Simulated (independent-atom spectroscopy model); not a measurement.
Sr₂GdReO₆: ion backscattering

Material: Sr₂GdReO₆, density 7.3 g/cm³ (from a cell in the Crystallography Open Database). Simulated ion backscattering from a thin film (Rutherford cross sections with L'Ecuyer screening, mean atomic weights, no energy loss or resonances); ideal resolution, and atoms about as light as the ion give no peak.

Input settings:

```yaml
task: "rbs"
elements: ["Sr", "Gd", "Re", "O"]
counts: [2, 1, 1, 6]
density: 7.3   # g/cm^3
ion: "H"
ion_energy: 0.1   # MeV
scattering_angle: 120   # deg
```

Conditions: 0.1 MeV ¹H ions, scattering angle 120°.

```tsv
energy (keV)	assignment	relative intensity	kinematic factor	cross section (b/sr)
82.8	O	8.0	0.8277	14.6
96.6	Sr	57.0	0.9661	312
98.1	Gd	75.4	0.9810	824
98.4	Re	100.0	0.9839	1090
```

Q: How do the shares of the listed intensity compare with the atomic fractions?

A: Re: 41.6 % of the intensity, 10.0 % of the atoms; Gd: 31.4 % of the intensity, 10.0 % of the atoms; Sr: 23.7 % of the intensity, 20.0 % of the atoms; O: 3.3 % of the intensity, 60.0 % of the atoms. The Rutherford cross section grows roughly as Z².
